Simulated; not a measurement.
Crystals of one structure type (zinc blende) and one family of elements, relaxed and computed with r²SCAN in a plane-wave PAW code.

```csv
crystal,V (Å³/atom),K_Hill (GPa)
BN,5.87,391
GaN,11.38,196
BP,11.67,169
InP,25.77,?
InAs,28.48,57.8
GaSb,28.83,53.4
```

Q: Fit a straight line to ln K against ln V and predict the withheld value.

A: Least squares on the 5 shown rows: ln K = -1.25 × ln V + (8.225), with a scatter of 5 %. For InP this gives 64.3. The run itself gave 68.4, slightly further from the line than the scatter.

All cells were relaxed under the symmetry of their starts (and spin orders); stability against distortions was not tested throughout. Scalar-relativistic: spin–orbit coupling is off unless named, which matters more the heavier the elements.

Potentials: the earlier of the program's two PAW sets.
